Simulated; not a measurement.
Starting cell, Hf2Ge (space group I4/mcm):

```
Hf2Ge
1.0
   -3.30044     3.30044     2.64334
    3.30044    -3.30044     2.64334
    3.30044     3.30044    -2.64334
Hf Ge
4 2
Direct
  0.84469   0.65531   0.50000
  0.15531   0.34469   0.50000
  0.65531   0.15531   0.81061
  0.34469   0.84469   0.18939
  0.75000   0.75000   0.00000
  0.25000   0.25000   0.00000
```

In this cell atom 6 (Ge, nearest neighbour Ge at 2.643 Å; its periodic images, 5.3 Å or more away, move with it) is moved by s towards the nearest neighbour, unit vector (0.000, 0.000, -1.000); all other atoms and the cell stay fixed.

Computed with r2SCAN (plane waves to 500 eV, PAW, scalar-relativistic). k mesh 9×9×9 (Γ-centred), Fermi-Dirac smearing 0.05 eV. The energy includes the smearing's −TS. With partly filled bands, energies and forces of such displacements shift with the k mesh and the smearing. Hf2Ge is run without spin polarisation. Hf2Ge was relaxed with its symmetry unable to fall. Spin-orbit coupling is left out, though Hf is heavy. This structure of Hf2Ge comes from the Materials Project and wasn't matched to a measured cell, so whether it has been observed is unchecked. The zero of ΔE is the undisplaced structure. The last digit holds for this mesh only.

```json
[
 {"s (Å)": "-0.790", "ΔE (meV/cell)": "4960.1"},
 {"s (Å)": "-0.632", "ΔE (meV/cell)": "withheld"},
 {"s (Å)": "-0.474", "ΔE (meV/cell)": "1326.2"},
 {"s (Å)": "-0.316", "ΔE (meV/cell)": "543.4"},
 {"s (Å)": "-0.158", "ΔE (meV/cell)": "130.5"},
 {"s (Å)": "0.000", "ΔE (meV/cell)": "0.0"},
 {"s (Å)": "0.158", "ΔE (meV/cell)": "130.5"},
 {"s (Å)": "0.316", "ΔE (meV/cell)": "543.4"},
 {"s (Å)": "0.474", "ΔE (meV/cell)": "1326.2"},
 {"s (Å)": "0.632", "ΔE (meV/cell)": "withheld"},
 {"s (Å)": "0.790", "ΔE (meV/cell)": "4960.1"}
]
```

Q: Fit an even polynomial form (powers 2, 4, 6) to the given rows and predict ΔE at s = -0.632.

A: Least squares on the 9 given rows: ΔE = (5139)·s² + (2780)·s⁴ + (2757)·s⁶, in meV/cell with s in Å; root-mean-square residual 0.24 meV/cell. At -0.632 the fit gives 2671.8 meV/cell; the calculation gives 2678.5 meV/cell, so the interpolation is off by -6.7 (-0.3 %). The quadratic term alone would give 2052.6 meV/cell.

(A displaced cell: forces are minus the slopes of the energy, force constants its curvatures, and phonons follow from these.)
